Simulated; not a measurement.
## Computed properties of K2Sn2O3

K₂Sn₂O₃:
```xyz
14
Lattice="-4.0605 4.0605 4.0605 4.0605 -4.0605 4.0605 4.0605 4.0605 -4.0605" Properties=species:S:1:pos:R:3 pbc="T T T"
K      1.9248    -1.9248     2.1356
K      2.1356     1.9248    -1.9248
K      1.9248     1.9248     1.9248
K     -1.9248     2.1356     1.9248
Sn     4.0525     4.0525     4.0525
Sn     0.0080     4.0685    -0.0080
Sn    -0.0080     0.0080     4.0685
Sn     4.0685    -0.0080     0.0080
O     -2.0302     3.8501     4.0605
O      2.0302     0.2104     4.0605
O      4.0605    -2.0302     3.8501
O      4.0605     2.0302     0.2104
O      3.8501     4.0605    -2.0302
O      0.2104     4.0605     2.0302
```

Space group I2_13 (No. 199); conventional cell a = b = c = 8.121 Å, α = β = γ = 90.00°.

Method: LDA in a plane-wave PAW code. Structure relaxed to zero pressure with the same functional. Other levels are named where they apply.

### Cell and energy

- Volume per atom = 19.13 Å³
- Density = 4.51 g/cm³
- Formation energy from the elements (no fitted shifts) = -1.55 eV/atom

### Electronic structure

- Band gap = 0.89 eV (indirect)
- Valence-band maximum = at H
- Conduction-band minimum = on the Γ–H line, 83 % of the way from Γ (6 equivalent valleys)
- Smallest direct gap on the standard path = 0.95 eV
- Electron effective mass = 0.39, 0.50, 1.7 mₑ (principal values)
- Hole effective mass = 0.17 mₑ (isotropic)

### Mechanics

* **Bulk modulus (Birch–Murnaghan fit)**: 30.8 GPa
* **Pressure derivative B′**: 5.2
* **Elastic constants (relaxed ions, GPa)**: C11 = 51.7, C12 = 20.8, C44 = 23.7
* **Mechanical stability**: stable (all eigenvalues of C positive)
* **Hill bulk and shear moduli**: 31.1 and 20.0 GPa
* **Young's modulus**: 49.3 GPa
* **Poisson's ratio**: 0.24
* **Debye temperature from the elastic constants**: 260 K
* **Piezoelectric stress constants (proper, relaxed ions, C/m²)**: e14 = e25 = e36 = 0.05

### Phonons

* **Highest zone-centre frequency (without LO–TO term)**: 643 cm⁻¹
* **Zone-centre stability**: no imaginary mode at Γ
* **Dynamical stability on the path**: stable (no imaginary branch)
* **Zero-point energy**: 41.4 meV/atom
* **Vibrational entropy at 300 K**: 30.8 J/(K·mol of atoms)

The first step of the workflow began from a Materials Project structure, measured or hypothetical; the Crystallography Open Database copy checked does not list it. COD files the formula under space group No. 166. Its standing as an ambient phase is unchecked. The cell was relaxed with LDA under the symmetry of its start. Signs of piezoelectric constants follow the polarity of the cell as given. The references are the lowest solids computed at this level, not always the standard phases (solids in place of the gases). Scalar-relativistic: spin–orbit coupling is off unless named, which matters more the heavier the elements.

Potentials: the later of the program's two PAW sets.
